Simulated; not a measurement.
SiC₂:
```cif
data_C4Si2
_chemical_formula_sum 'Si2 C4'
_space_group_name_H-M_alt 'P42/mmc'
_space_group_IT_number 131
_space_group_name_Hall '-P 4c 2'
_cell_length_a 3.15636
_cell_length_b 3.15636
_cell_length_c 6.86964
_cell_angle_alpha 90.000
_cell_angle_beta 90.000
_cell_angle_gamma 90.000
loop_
_atom_site_label
_atom_site_type_symbol
_atom_site_symmetry_multiplicity
_atom_site_Wyckoff_symbol
_atom_site_fract_x
_atom_site_fract_y
_atom_site_fract_z
_atom_site_occupancy
Si1 Si 2 e 0.00000 0.00000 0.25000 1
C1 C 4 i 0.00000 0.50000 0.09918 1
```

Relaxed with PBEsol.

**Question.** Which orbitals make up the states near the Fermi level in plane-wave PAW PBEsol?

**Answer.** Within 0.5 eV of the Fermi level: C 2p 74 %, Si 3p 20 %. Projections are on Löwdin-orthogonalised atomic valence shells; empty p or d shells of many metals are not among them.

**Question.** Tabulate the density of states.

**Answer.** States/eV per cell of 6 atoms, in 0.25 eV bins, energy from the Fermi level.

| E (eV) | total | C 2p | Si 3p | C 2s |
|---|---|---|---|---|
| -7.85 | 0.95 | 0.44 | 0.17 | 0.20 |
| -7.60 | 0.95 | 0.45 | 0.17 | 0.19 |
| -7.35 | 0.87 | 0.42 | 0.17 | 0.19 |
| -7.10 | 0.91 | 0.45 | 0.18 | 0.20 |
| -6.85 | 1.48 | 0.85 | 0.34 | 0.21 |
| -6.60 | 2.34 | 1.46 | 0.59 | 0.18 |
| -6.35 | 2.37 | 1.51 | 0.62 | 0.14 |
| -6.10 | 1.44 | 0.91 | 0.35 | 0.10 |
| -5.85 | 2.32 | 1.54 | 0.57 | 0.12 |
| -5.60 | 3.08 | 2.02 | 0.78 | 0.15 |
| -5.35 | 2.39 | 1.57 | 0.57 | 0.14 |
| -5.10 | 1.98 | 1.34 | 0.43 | 0.12 |
| -4.85 | 2.04 | 1.43 | 0.41 | 0.11 |
| -4.60 | 2.08 | 1.53 | 0.39 | 0.09 |
| -4.35 | 2.67 | 2.07 | 0.41 | 0.10 |
| -4.10 | 3.17 | 2.55 | 0.37 | 0.15 |
| -3.85 | 2.71 | 2.17 | 0.31 | 0.13 |
| -3.60 | 2.30 | 1.80 | 0.26 | 0.13 |
| -3.35 | 2.49 | 1.93 | 0.31 | 0.13 |
| -3.10 | 2.39 | 1.85 | 0.32 | 0.10 |
| -2.85 | 2.15 | 1.65 | 0.31 | 0.07 |
| -2.60 | 2.19 | 1.70 | 0.33 | 0.06 |
| -2.35 | 2.18 | 1.70 | 0.33 | 0.05 |
| -2.10 | 2.22 | 1.74 | 0.34 | 0.04 |
| -1.85 | 2.02 | 1.60 | 0.30 | 0.03 |
| -1.60 | 2.09 | 1.59 | 0.40 | 0.02 |
| -1.35 | 1.81 | 1.12 | 0.61 | 0.02 |
| -1.10 | 1.17 | 0.74 | 0.38 | 0.01 |
| -0.85 | 1.17 | 0.77 | 0.35 | 0.01 |
| -0.60 | 1.21 | 0.83 | 0.33 | 0.01 |
| -0.35 | 1.30 | 0.91 | 0.33 | 0.01 |
| -0.10 | 1.10 | 0.82 | 0.24 | 0.01 |
| 0.15 | 0.62 | 0.50 | 0.07 | 0.01 |
| 0.40 | 0.40 | 0.33 | 0.02 | 0.03 |
| 0.65 | 0.68 | 0.52 | 0.04 | 0.07 |
| 0.90 | 0.79 | 0.61 | 0.05 | 0.08 |
| 1.15 | 1.03 | 0.81 | 0.06 | 0.09 |
| 1.40 | 1.36 | 1.03 | 0.11 | 0.13 |
| 1.65 | 1.03 | 0.72 | 0.15 | 0.10 |
| 1.90 | 1.05 | 0.68 | 0.18 | 0.09 |
| 2.15 | 1.23 | 0.76 | 0.26 | 0.10 |
| 2.40 | 1.35 | 0.84 | 0.28 | 0.10 |
| 2.65 | 1.56 | 0.94 | 0.32 | 0.13 |
| 2.90 | 2.35 | 1.47 | 0.45 | 0.19 |
| 3.15 | 2.28 | 1.38 | 0.46 | 0.19 |
| 3.40 | 2.19 | 1.26 | 0.48 | 0.18 |
| 3.65 | 2.29 | 1.26 | 0.52 | 0.20 |
| 3.90 | 1.54 | 0.39 | 0.62 | 0.23 |
| 4.15 | 1.40 | 0.26 | 0.62 | 0.21 |
| 4.40 | 1.46 | 0.28 | 0.64 | 0.19 |
| 4.65 | 1.85 | 0.38 | 0.83 | 0.19 |
| 4.90 | 1.45 | 0.31 | 0.60 | 0.16 |

Space group P4_2/mmc. The start of the workflow was typed in or built on a structure type; neither database checked (COD, Materials Project) lists it. Whether it is the stable phase at ambient conditions was not checked. The PBEsol relaxation kept the symmetry of its start; of distortions, only those at the zone centre were tested. Its formation energy is positive at this level, so the cell may be metastable or incomplete.

Potentials: the earlier of the program's two PAW sets. The files were generated under PBE; for other functionals the program regenerates the frozen cores, and for LDA and PBEsol the local potential too.
